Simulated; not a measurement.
Relaxed LaTaO4 (space group Cmc2_1):

```yaml
crystal:
  lattice:
    - [1.95803, -7.22927, 0.00000]
    - [1.95803, 7.22927, 0.00000]
    - [0.00000, 0.00000, 5.55795]
  atoms:
    - { symbol: La, position: [0.82910, 0.17090, 0.16776] }
    - { symbol: La, position: [0.17090, 0.82910, 0.66776] }
    - { symbol: Ta, position: [0.58593, 0.41407, 0.21653] }
    - { symbol: Ta, position: [0.41407, 0.58593, 0.71653] }
    - { symbol: O, position: [0.91332, 0.08668, 0.74941] }
    - { symbol: O, position: [0.08668, 0.91332, 0.24941] }
    - { symbol: O, position: [0.46747, 0.53253, 0.06232] }
    - { symbol: O, position: [0.53253, 0.46747, 0.56232] }
    - { symbol: O, position: [0.70030, 0.29970, 0.42379] }
    - { symbol: O, position: [0.29970, 0.70030, 0.92379] }
    - { symbol: O, position: [0.66533, 0.33467, 0.94679] }
    - { symbol: O, position: [0.33467, 0.66533, 0.44679] }
```

A phonon eigenvector at Γ is frozen into this cell: atom i moves by Q times the vector below, so Q is the largest atomic displacement, in Å. The cell is held.

```
atom      x       y       z
----  -----  ------  ------
La1   0.000  -0.023   0.009
La2   0.000  -0.023  -0.009
Ta3   0.000   0.053   0.033
Ta4   0.000   0.053  -0.033
O5    0.000   0.020  -0.113
O6    0.000   0.020   0.113
O7    0.000  -0.375   0.033
O8    0.000  -0.375  -0.033
O9    0.000   0.416   0.346
O10   0.000   0.416  -0.346
O11   0.000  -0.466  -0.885
O12   0.000  -0.466   0.885
```

Level of theory: LDA (plane waves to 420 eV, PAW, scalar-relativistic). k mesh 7×7×5 (Γ-centred), Fermi-Dirac smearing 0.05 eV. The energy includes the smearing's −TS. LaTaO4 is run without spin polarisation. LaTaO4 was relaxed with its symmetry unable to fall. Spin-orbit coupling is left out, though Ta is heavy. The zero of ΔE is the undisplaced structure.

| Q (Å) | ΔE (meV/cell) |
|---|---|
| -0.1000 | withheld |
| -0.0833 | 278 |
| -0.0667 | 177 |
| -0.0500 | 99 |
| -0.0333 | 44 |
| -0.0167 | 11 |
| 0.0000 | 0 |
| 0.0167 | 11 |
| 0.0333 | 44 |
| 0.0500 | 99 |
| 0.0667 | 177 |
| 0.0833 | 278 |
| 0.1000 | withheld |

Question: Fit an even polynomial form (powers 2, 4) to the given rows and predict ΔE at Q = -0.1000.

Answer: Least squares on the 11 given rows: ΔE = (39360)·Q² + (100300)·Q⁴, in meV/cell with Q in Å; root-mean-square residual 0.1 meV/cell. At -0.1000 the fit gives 404 meV/cell; the calculation gives 402 meV/cell, so the extrapolation is off by 2 (+0.5 %). The quadratic term alone would give 394 meV/cell.

(A displaced cell: forces are minus the slopes of the energy, force constants its curvatures, and phonons follow from these.)
